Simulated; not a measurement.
CuAu-type PaTl

Method: PBEsol, scalar-relativistic; collinear spin; PAW, 420 eV, 10×10×6 k-mesh, Gaussian smearing of 0.05 eV; PAW files: the program's generated set soft_2.

```
CELL_PARAMETERS angstrom
3.21347 0.00000 0.00000
0.00000 3.21347 0.00000
0.00000 0.00000 4.75343
ATOMIC_POSITIONS crystal
Pa 0.00000 0.00000 0.00000
Tl 0.50000 0.50000 0.50000
```

The structure was built from a prototype; whether the compound forms in it isn't claimed.

Magnetic state: non-magnetic, site spin moments none.

The cell has space group P4/mmm (read at 0.01 Å). In it the stress is -0.01, -0.01, 0.02, 0.00, 0.00, 0.00 GPa and the largest force component 0.000 eV/Å. Each change below starts from this cell, without further relaxation. Stress is in GPa, positive in compression, in the order xx, yy, zz, yz, xz, xy; energies are counted from the cell above and are free energies with the smearing's entropy, which match forces and stress in a metal.

Task: What happens when atom 1 (Pa) is moved by 0.05 Å along y?

Result: The energy changes by 3.0 meV per cell, and the force on it along the shift is -0.119 eV/Å (−F/u = 2.38 eV/Å²). Stress: 0.01, 0.01, 0.09, 0.00, 0.00, 0.00.
| atom | Fx (eV/Å) | Fy | Fz |
| --- | --- | --- | --- |
| Pa1 | 0.000 | -0.119 | 0.000 |
| Tl2 | 0.000 | 0.119 | 0.000 |
In a harmonic crystal the energy would rise by −½F·u = ½ × 2.38 × 0.05² eV = 3.0 meV, which matches.

Task: A single strain component, atoms carried along, gave the stress -0.89, -2.72, -1.54, 0.00, 0.00, 0.00. Which component, and about how large?

Result: An engineering strain of 2 % in yy; the energy changes by 8.6 meV per cell.

For elements this heavy, spin–orbit coupling would shift levels and gaps; it isn't included here. The run wasn't fully tested for a lower electronic state. The starting moments died out; a magnetic state reached from other starts isn't excluded.

Time and hardware: 3 timed runs behind this (inputs of 2 atoms) needed 9.2 to 15 s of wall time each, on 4 threads (processor not recorded). The program was a development build.
